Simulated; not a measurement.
# Calculated with an electronic-structure code: Ba2BiB6Sb, settings compared

Run with:

```bash
dft run input.yaml --threads 1 --pin off --max-ram 2560MiB --backend cpu --events-out ev --progress --plain --runs-dir out
```

Input:

```yaml
crystal:
  lattice:
    - [-4.202896, 4.202915, 0.0]
    - [4.202896, 0.0, 4.202915]
    - [4.202896, 4.202915, 0.0]
  atoms:
    - { symbol: Ba, position: [0.25, 0.5, 0.25] }
    - { symbol: Ba, position: [0.75, 0.5, 0.75] }
    - { symbol: Bi, position: [0.0, 0.0, 0.0] }
    - { symbol: Sb, position: [0.5, 0.0, 0.5] }
    - { symbol: B, position: [0.73129, 0.0, 0.26871] }
    - { symbol: B, position: [0.26871, 0.0, 0.26871] }
    - { symbol: B, position: [0.26871, 0.0, 0.73129] }
    - { symbol: B, position: [0.73129, 0.0, 0.73129] }
    - { symbol: B, position: [0.26871, 0.53742, 0.73129] }
    - { symbol: B, position: [0.73129, 0.46258, 0.26871] }
  symmetry: { tolerance: 0.0003 }
kpoints:
  mp_grid: { grid: [4, 4, 4], shift: [0, 0, 0] }
magnetization:
  spin_polarized: false
scf:
  occupations: { method: fermi_dirac }
hamiltonian:
  pseudopotentials: { kind: paw }
  xc: r2scan
basis:
  ecutwfc: 500
output:
  forces: true
  stress: true
  eigenvalues: true
```

Origin of the cell: a known structure type with other elements, at an estimated volume, so it need not be a known compound.

The smearing width isn't typed, so it takes its default of 0.1 eV.

Output of this run (shortened):

```
Warning: crystal.lattice misses the space group found at crystal.symmetry.tolerance 3.0e-4 in a digit that the deck types, which is why this is a warning: making the lattice exact moves one o […]
Pseudopotentials: kind: paw
Pseudopotential: Ba, paw, valence charge 10, recommended cutoff 500 eV (meta_gga), Ba.paw
Pseudopotential: Bi, paw, valence charge 15, recommended cutoff 500 eV (meta_gga), Bi.paw
Pseudopotential: Sb, paw, valence charge 15, recommended cutoff 500 eV (meta_gga), Sb.paw
Pseudopotential: B, paw, valence charge 3, recommended cutoff 500 eV (meta_gga), B.paw
Functional definition: r2SCAN
  exchange = r2scan_x(k0 = k0, k1 = k1, a1 = a1)
  correlation = r2scan_c
Crystal: 10 atoms, lattice volume = 148.484 Å³
Basis set: ecut = 500 eV, 3719 PW (Γ), exchange–correlation on 180×180×180 points (64 copies of the dense FFT grid, shifted against one another)
[… 16 lines left out …]
Initial density: superposition of atomic densities (neutral atoms: chi_scale 0, normalization atom), corrected by the library's trained network
Functional: x = r2scan, c = r2scan; τ floored in thin density (d = 2e-4 eV/Å³)
SCF iter   1: F=—  HF=-31755.430763 eV  Δρ=5.65e-3  dr2=2.95e-2  dr2_τ=3.93e-1
SCF iter   2: F=—  HF=-31755.757931 eV  Δρ=3.65e-3  dr2=1.12e-2  dr2_τ=4.80e-4  defer=1
SCF iter   3: F=—  HF=-31755.764380 eV  Δρ=8.84e-4  dr2=9.83e-4  dr2_τ=5.71e-5  defer=1
SCF iter   4: F=—  HF=-31755.764682 eV  Δρ=1.79e-4  dr2=6.39e-5  dr2_τ=9.65e-7  defer=1
SCF iter   5: F=—  HF=-31755.764769 eV  Δρ=4.45e-5  dr2=5.03e-6  dr2_τ=1.05e-7  defer=1
SCF iter   6: F=—  HF=-31755.764770 eV  Δρ=1.58e-5  dr2=3.81e-7  dr2_τ=1.61e-8  defer=1
SCF iter   7: F=-31755.764770 eV  HF=-31755.764770 eV  Δρ=4.24e-6  dr2=3.56e-8  dr2_τ=4.34e-10
SCF 1 converged in 7 iterations: F = -31755.764770 eV  dr2 = 3.56e-8
SCF converged after 7 iterations
Free energy (F): -31755.764770 eV
Harris-Foulkes:  -31755.764770 eV  (|F-HF|=6.75e-9)
Internal energy: -31755.641994 eV  (E = F + TS)
E sigma→0 (E₀):  -31755.703382 eV
Entropy (-TS):   -0.122776 eV (-12.278 meV/atom)
Fermi energy:    12.778014 eV
--- Per-component energies (eV) ---
  E_band       = -118.032450
  E_kinetic    = 1150.575992
  E_local      = -3684.545000  (includes V_loc(G=0)·N_el)
  E_nonlocal   = 1139.867385
  E_hartree    = 1473.714682
  E_xc         = -772.878640
  E_vxc        = -803.774760  (∫ρ·V_xc dr)
  E_paw        = -26288.943457  (= ΣΔE_a)
  E_vpaw       = -910.460957  (= ΣTr[D̂ρ^β])
  E_aug_tail   = -0.000273  (compensation charges beyond the density's cutoff)
  E_vtau       = 42.871678  (kinetic-family band-sum trace: ∫τ·v_τ [+ j·A + Jᵃ·Aᵃ] dr)
  E_ewald      = -4774.844446
  E_core_change = 1.411764  (= ΣΔE_core)
  E_smearing   = -0.122776  (= −TS)
  Σ components = -31755.764770   (vs F -31755.764770, Δ=0.00e0)
--- Forces (eV/Å), atoms counted from 1 ---
  atom   1  Ba     0.000000    -0.000000    -0.000000
[… 4 lines left out …]
  atom   6  B     -0.000000    -3.985191    -0.000000
  atom   7  B      3.985191     0.000000    -0.000000
  atom   8  B      0.000000     3.985191    -0.000000
  atom   9  B      0.000000    -0.000000    -3.985191
  atom  10  B      0.000000    -0.000000     3.985191
  max |Σ_I F_I| component: 5.92e-16 eV/Å
--- Stress (GPa, compression-positive) ---
       44.697914       0.000000      -0.000000
        0.000000      44.697914       0.000000
       -0.000000       0.000000      44.697914
  P = ⅓ Tr σ = 44.6979 GPa (446.979 kbar)
```

The same input was run again with these changes:

1. `scf.initial_density.chi_scale` default → 0.0
2. `scf.eigensolver.kind` default → davidson; `scf.algorithm` default → direct_min; `hamiltonian.pseudopotentials` { kind: paw } → { kind: paw, source: jth }
3. `basis.xc_grid` default → 4; `kpoints.mp_grid.grid` [4, 4, 4] → [3, 3, 3]
4. `basis.ecutrho_ratio` default → 1; `scf.max_iter` default → 60

```
 run        end  SCF iterations  P (GPa)  max force component (eV/Å)  moment (μB)  ΔE(σ→0) (meV/atom)
base  converged               7    44.70                       3.985            –                   0
   1  converged               8    44.70                       3.985            –                0.00
   2  converged               8    46.13                       4.049            –                   –
   3  converged               8    43.39                       3.942            –               34.32
   4  converged               7    46.02                       3.996            –              -31.91
```

Energies are compared only where functional, datasets, charge and starting cell are the same.

Not properties of the system: run 3 (too coarse or loose: `kpoints.mp_grid.grid` = [3, 3, 3]), run 4 (a density cutoff below four times the waves').

Caveats of the base run: no spin-orbit coupling, though heavy elements are present; the given cell is far from equilibrium, with atoms too close or a volume far off; the k mesh is coarse if the cell is a metal.

Run 2: the cutoff lies below the datasets' advice.

The base run ran for 11 s on 1 thread of Arm Neoverse V1 (shared host), peak memory 0.83 GiB, from the program's own first density.
